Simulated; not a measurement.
ZrSiO4:
```
CELL_PARAMETERS angstrom
     -3.33861     3.33861     3.01180
      3.33861    -3.33861     3.01180
      3.33861     3.33861    -3.01180
ATOMIC_POSITIONS crystal
  Zr 0.75000 0.25000 0.50000
  Zr 0.00000 0.00000 0.00000
  Si 0.25000 0.75000 0.50000
  Si 0.50000 0.50000 0.00000
  O  0.13590 0.31967 0.81623
  O  0.06967 0.75344 0.68377
  O  0.50344 0.31967 0.18377
  O  0.06967 0.38590 0.31623
  O  0.61410 0.93033 0.68377
  O  0.68033 0.86410 0.18377
  O  0.24656 0.93033 0.31623
  O  0.68033 0.49656 0.81623
```

Tensor components refer to the Cartesian frame of this cell.

Give the high-frequency dielectric tensor and the Born effective charge tensors of the independent atoms from DFPT, the unnamed program at the PBE level (PAW).


ε∞:
```
4.09  0.00  0.00
0.00  4.09  0.00
0.00  0.00  4.33
```
Z* of atom 1 (Zr), rows: field, columns: displacement, in e:
```
5.44  0.00  0.00
0.00  5.44  0.00
0.00  0.00  4.67
```
Z* of atom 3 (Si), rows: field, columns: displacement, in e:
```
3.21  0.00  0.00
0.00  3.21  0.00
0.00  0.00  4.47
```
Z* of atom 5 (O), rows: field, columns: displacement, in e:
```
-1.13   0.00   0.00
 0.00  -3.19  -0.36
 0.00  -0.18  -2.28
```

Static charges for comparison (Bader): Zr1 +2.68, Si3 +3.24, O5 -1.48 e. Born charges measure polarisation by displacement and can exceed these by far.

Space group I4_1/amd. Symmetry was held in the PBE relaxation. The run is not spin-polarised. Scalar-relativistic: spin–orbit coupling is off unless named, which matters more the heavier the elements.

Potentials: the later of the program's two PAW sets.
